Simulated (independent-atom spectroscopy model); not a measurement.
X-ray reflectivity of WO₃ / GaAs

Model calculation of the specular X-ray reflectivity by Parratt recursion with Névot-Croce roughness and Henke factors; no beam divergence or background; θ is the grazing angle of incidence, not 2θ. Photon energy 8047.8 eV; layers from the top.

| layer | density (g/cm³) | thickness (nm) | roughness of its top (nm) |
| --- | --- | --- | --- |
| WO₃ | 6.76 | 9.78 | 0.46 |
| GaAs | 5.32 | substrate | 0.25 |

(θ (°), log₁₀ R): (0.100, -0.02), (0.150, -0.03), (0.200, -0.04), (0.250, -0.06), (0.300, -0.12), (0.350, -0.54), (0.400, -0.90), (0.450, -1.28), (0.500, -1.70), (0.550, -2.06), (0.600, -2.25), (0.650, -2.31), (0.700, -2.35), (0.750, -2.44), (0.800, -2.59), (0.850, -2.80), (0.900, -3.04), (0.950, -3.26), (1.000, -3.38), (1.050, -3.38), (1.100, -3.37), (1.150, -3.39), (1.200, -3.46), (1.250, -3.60), (1.300, -3.80), (1.350, -4.03), (1.400, -4.21), (1.450, -4.25), (1.500, -4.20), (1.550, -4.16), (1.600, -4.17), (1.650, -4.25), (1.700, -4.40), (1.750, -4.61), (1.800, -4.87), (1.850, -5.05), (1.900, -5.03), (1.950, -4.93), (2.000, -4.86), (2.050, -4.87), (2.100, -4.95), (2.150, -5.11), (2.200, -5.36), (2.250, -5.68), (2.300, -5.89), (2.350, -5.79), (2.400, -5.62), (2.450, -5.53), (2.500, -5.52), (2.550, -5.61), (2.600, -5.79), (2.650, -6.09), (2.700, -6.53), (2.750, -6.85), (2.800, -6.57), (2.850, -6.30), (2.900, -6.17), (2.950, -6.16), (3.000, -6.25), (3.050, -6.45)

The reflectivity stays below one half from 0.35° on. Away from its ends the grid shows 4 minima deeper than 0.02 in log₁₀ R, and log₁₀ R is -6.4 at 3.05°.
